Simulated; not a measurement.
# Sn started on a P site next to P started in the widest void in chalcopyrite ZnSnP2, 65 atoms, charge +1

Computed with DFT, PBEsol, PAW, plane waves.

Command:

```sh
dft run in.yaml --threads 4 --pin off --max-ram 61750MiB --runs-dir r --events-out ev --progress --plain --backend cuda --devices 0, --max-vram 37GiB
```

The input less its lattice and atoms (starting moments on atoms near the defect: 1 μB in all):

```yaml
crystal:
  symmetry: { detect: false }
kpoints:
  mp_grid: { grid: [1, 1, 1], shift: [0.25, 0.25, 0.25] }
hamiltonian:
  xc: pbesol
total_charge: 1
magnetization:
  spin_polarized: true
scf:
  occupations: { method: fermi_dirac, width: 0.01 }
relax:
  f_tol: 0.03
  max_steps: 80
  escape_saddle: false
  adjacent_minimum: "off"
output:
  forces: true
  eigenvalues: true
  populations: true
  charged_corrections: { epsilon: 10 }
  write_density: true
  write_potential: true
  elf: true
  volumetric_format: npy
```

Start:

```xyz
65
Lattice="11.2438 -0.0002 -0.0001 -0.0002 11.2438 -0.0001 -0.0001 -0.0001 11.2810" Properties=species:S:1:pos:R:3 pbc="T T T"
Zn    0.0127    0.0135   11.2709
Zn    0.0329    5.6052    0.0262
Zn    5.6116    0.0113    0.0436
Zn    5.6185    5.6078   11.2477
Zn   11.2138    2.8119    2.7828
Zn    0.0231    8.4351    2.8132
Zn    5.6054    2.8248    2.7975
Zn    5.6306    8.4516    2.8159
Zn    2.7855    0.0027    8.4949
Zn    2.7783    5.5729    8.4923
Zn    8.4548    0.0242    8.4518
Zn    8.4513    5.6515    8.4591
Zn    2.8189    2.8227    5.6739
Zn    2.8195    8.4222    5.6412
Zn    8.4126    2.8154    5.6431
Zn    8.4313    8.4036    5.5993
Sn   11.2297    0.0137    5.6543
Sn    0.0151    5.6181    5.6284
Sn    5.6300    0.0174    5.6582
Sn    5.6304    5.6176    5.6566
Sn    2.8105   11.2227    2.8061
Sn    2.8146    5.6100    2.8021
Sn    8.4457   11.2093    2.8176
Sn    8.4495    5.6335    2.8390
Sn    7.1508    7.0174    7.0534
Sn    2.8175    2.8404    0.0090
Sn    2.8013    8.4516   11.2782
Sn    8.4677    2.8179    0.0324
Sn    8.4381    8.4138    0.0156
Sn    0.0265    2.8191    8.4847
Sn    0.0047    8.4366    8.4773
Sn    5.6295    2.8272    8.4284
Sn    5.6485    8.4173    8.4543
P     1.2535    1.3883    1.4211
P     1.2809    7.0230    1.4264
P     6.8955    1.4088    1.4274
P     6.9237    7.0259    1.3802
P     1.5121    1.3879    7.0663
P     1.4966    7.0061    7.0553
P     7.1521    1.4033    7.0481
P     4.3484    4.2027    1.4112
P     4.3507    9.8403    1.3901
P     9.9862    4.2145    1.4052
P     9.9781    9.8647    1.4381
P     4.2467    1.5816    4.2301
P     4.1935    7.1629    4.2464
P     9.8373    1.5362    4.2310
P     9.8499    7.1547    4.1970
P     1.4363    4.0815    4.2564
P     1.4182    9.7016    4.2448
P     7.0375    4.0944    4.2626
P     7.0836    9.6901    4.2181
P     4.2215    1.2964    9.8475
P     4.2107    6.8830    9.8873
P     9.8453    1.3037    9.8818
P     9.8501    6.8852    9.8714
P     4.1398    4.2210    7.0691
P     4.0693    9.8685    7.0540
P     9.6798    4.1916    7.0364
P     9.7178    9.8068    7.0618
P     1.3727    4.3545    9.8562
P     1.4029    9.9581    9.8728
P     7.0232    4.3863    9.8506
P     7.0184    9.9932    9.8702
P     8.4098    8.4282    8.5834
```

Steps:

| step | energy less the first (eV) | largest force component (eV/Å) |
| --- | --- | --- |
| start | 0.000 | 3.455 |
| 1 | -1.623 | 0.975 |
| 2 | -2.140 | 0.433 |
| 3 | -2.298 | 0.793 |
| 4 | -2.465 | 0.468 |
| 5 | -2.614 | 0.554 |
| 6 | -2.709 | 0.478 |
| 7 | -2.774 | 0.192 |
| 8 | -2.798 | 0.079 |
| 9 | -2.802 | 0.055 |
| 10 | -2.802 | 0.055 |
| 11 | -2.804 | 0.011 |

A structure on the way, about -2.71 eV from the start:

```
Zn Sn P
1.0
    11.24383   -0.00024   -0.00005
    -0.00024   11.24383   -0.00005
    -0.00005   -0.00005   11.28096
Zn Sn P
16 17 32
Cartesian
  11.2309 0.0506 0.0138
  0.0488 5.4797 0.0737
  5.5736 0.0020 0.0382
  5.6114 5.6761 11.2762
  0.0193 2.8040 2.8272
  0.0401 8.4695 2.7982
  5.5719 2.7752 2.7214
  5.6467 8.4193 2.8608
  2.8094 0.1097 8.4547
  2.8253 5.6174 8.4722
  8.4047 11.2398 8.5094
  8.5350 5.4699 8.5631
  2.7600 2.7717 5.5772
  2.8568 8.4566 5.5981
  8.4322 2.8025 5.6380
  8.6427 8.6410 5.4484
  0.0067 11.2255 5.6877
  0.0410 5.6667 5.6632
  5.6243 0.0389 5.6620
  5.4039 5.2693 5.4932
  2.8084 0.0094 2.8332
  2.7700 5.6633 2.7844
  8.4266 0.1180 2.8533
  8.4238 5.6072 2.8628
  7.0659 7.0407 6.6510
  2.8224 2.8384 11.2759
  2.8332 8.4721 0.0259
  8.4238 2.8053 0.0063
  8.3932 8.5496 0.1751
  0.0004 2.8044 8.4522
  0.2292 8.5142 8.4685
  5.6489 2.7902 8.4764
  5.5264 8.5228 8.4723
  1.2889 1.4261 1.4054
  1.2297 7.0595 1.3557
  6.8730 1.4026 1.3695
  6.8911 7.0063 1.4480
  1.5302 1.4462 7.0361
  1.6421 7.0390 7.0288
  7.1979 1.4046 7.0726
  4.3348 4.2677 1.3970
  4.3654 9.8317 1.4728
  9.9438 4.1885 1.4493
  9.9981 9.9397 1.4930
  4.2256 1.5539 4.2161
  4.2278 7.1253 4.2266
  9.8936 1.5734 4.2747
  9.9091 7.1576 4.1806
  1.3957 4.1141 4.2123
  1.4132 9.7075 4.2292
  7.0208 3.9395 4.1321
  7.0419 9.7661 4.2102
  4.2318 1.2809 9.8967
  4.1860 6.9211 9.8766
  9.8238 1.2816 9.8605
  9.9790 7.0094 9.9552
  3.9653 4.0633 7.1071
  4.0073 9.9269 7.0338
  9.7179 4.2227 7.0280
  9.7299 9.7995 7.1316
  1.3991 4.3517 9.8533
  1.4853 10.0883 9.9365
  7.0157 4.3631 9.9068
  6.9650 10.0438 9.9479
  8.3226 7.7825 8.7086
```

End:

```xyz
65
Lattice="11.2438 -0.0002 -0.0001 -0.0002 11.2438 -0.0001 -0.0001 -0.0001 11.2810" Properties=species:S:1:pos:R:3 pbc="T T T"
Zn   11.2366    0.0368   11.2775
Zn    0.0454    5.4655    0.0939
Zn    5.5260    0.0549    0.0849
Zn    5.6063    5.6679   11.2415
Zn    0.0060    2.7979    2.8363
Zn    0.0336    8.4746    2.7718
Zn    5.5758    2.8100    2.7462
Zn    5.6271    8.4062    2.8458
Zn    2.7968    0.0842    8.4506
Zn    2.8372    5.6390    8.4706
Zn    8.4054    0.0025    8.4955
Zn    8.5638    5.3405    8.5835
Zn    2.7769    2.7855    5.5908
Zn    2.8473    8.4572    5.5886
Zn    8.4175    2.7972    5.6287
Zn    8.7341    8.7068    5.3948
Sn    0.0100    0.0061    5.6920
Sn    0.0572    5.6623    5.6481
Sn    5.6129    0.0410    5.6449
Sn    5.4447    5.3637    5.5384
Sn    2.7944    0.0156    2.8398
Sn    2.7800    5.6540    2.7826
Sn    8.4347    0.0738    2.8380
Sn    8.4051    5.6137    2.8520
Sn    7.1534    7.1157    6.7065
Sn    2.8060    2.8361   11.2781
Sn    2.8330    8.4598    0.0152
Sn    8.4323    2.7718    0.0265
Sn    8.3400    8.5374    0.1146
Sn    0.0235    2.8158    8.4675
Sn    0.2004    8.4879    8.4558
Sn    5.6305    2.7770    8.4796
Sn    5.5509    8.6154    8.4966
P     1.2702    1.4184    1.4051
P     1.2385    7.0484    1.3593
P     6.8736    1.4060    1.4138
P     6.8686    6.9987    1.4273
P     1.5419    1.4477    7.0438
P     1.6406    7.0428    7.0184
P     7.1795    1.4052    7.0606
P     4.3370    4.2660    1.3822
P     4.3437    9.8366    1.4774
P     9.9354    4.1837    1.4622
P     9.9805    9.9051    1.4393
P     4.2207    1.5639    4.2076
P     4.2100    7.1277    4.2175
P     9.8703    1.5512    4.2696
P     9.9160    7.1476    4.1636
P     1.4019    4.0995    4.2052
P     1.3893    9.7161    4.2316
P     7.0072    3.9765    4.1601
P     7.0203    9.7414    4.2044
P     4.1983    1.2820    9.8935
P     4.2137    6.9515    9.8475
P     9.8356    1.2793    9.8530
P    10.0660    6.9424    9.9343
P     3.9877    4.0987    7.1004
P     3.9973    9.9313    7.0129
P     9.7492    4.1908    7.0016
P     9.7456    9.8279    7.1350
P     1.4161    4.3737    9.8658
P     1.4716   10.0573    9.9190
P     7.0152    4.3054    9.9276
P     6.9431   10.1406    9.9719
P     8.2801    7.6810    8.8586
```

Self-consistency was reached.

Time: 62 s of wall time on one NVIDIA H100 with 4 processor threads, on a host shared with other runs; peak host memory 1.6 GiB.

Question: How much energy did the relaxation gain, and which atom moved most?

Answer: 2.80 eV in 11 steps, from a start with small random displacements (neighbours that lie too close to an added atom are first pushed off); atom 65 (P) moved 0.81 Å, the median atom 0.07 Å (drift of the whole cell removed).

The moment started at 1 μB and ended at 1.0 μB; no other spin state is shown. The one k point has no symmetry partners, which can distort the end along one axis.
